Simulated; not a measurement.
An input:

Input:
```yaml
crystal:
  lattice:
    - [3.6170908133, 0.0, 0.0]
    - [-1.8085454066, 3.1324925321, 0.0]
    - [0.0, 0.0, 32.0]
  periodic: [true, true, false]
  atoms:
    - { symbol: S, position: [0.6666666667, 0.3333333333, 0.5458716822] }
    - { symbol: Sn, position: [0.0, 0.0, 0.5] }
    - { symbol: S, position: [0.3333333333, 0.6666666667, 0.4541283178] }
kpoints:
  mp_grid: { grid: [12, 12, 1] }
basis: { xc_grid: 2 }
hamiltonian:
  xc: lda
  pseudopotentials: { kind: paw }
scf:
  occupations: { method: gaussian, width: 0.01 }
relax:
  f_tol: 0.002
  max_steps: 80
  cell: { stress_2d_tol: 0.01 }
output:
  eigenvalues: true
```

Problem. How many symmetry operations and irreducible k-points will the run report?

Solution. 12 operations, 19 of 144 k-points.

Problem. With a cutoff of 420 eV, how many plane waves at Γ?

Solution. 6983.

It took about 21 core-seconds (a rough figure) on shared server cores.

Space group P-3m1 (1T). A layer that has been made, often on a substrate. The cell was relaxed with LDA under the symmetry of its start; whether a distortion lowers the energy is not shown. Spin–orbit coupling is left out wherever it is not named.

Potentials: the later of the program's two PAW sets.

The program is a plane-wave DFT code.
